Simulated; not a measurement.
Ba (bcc (W type), Im-3m) under volume change, the unnamed program at the PBEsol level (PAW), scaled uniformly.

```csv
V (Å³/atom),E − E(relaxed) (meV/atom),P (GPa)
52.747,15.0,0.99
54.486,6.4,0.61
56.225,1.5,0.29
57.964,0.0,0.00
59.703,1.4,-0.25
61.442,5.4,-0.48
63.181,11.7,-0.68
```

Problem. What does a third-order Birch–Murnaghan fit give for V₀, B₀ and B′?

Solution. V₀ = 57.96 Å³/atom, B₀ = 9.0 GPa, B′ = 3.1.

The cell was relaxed with PBEsol under the symmetry of its start. Scalar-relativistic: spin–orbit coupling is off unless named, which matters more the heavier the elements.

Potentials: the earlier of the program's two PAW sets. The files were generated under PBE; for other functionals the program regenerates the frozen cores, and for LDA and PBEsol the local potential too.
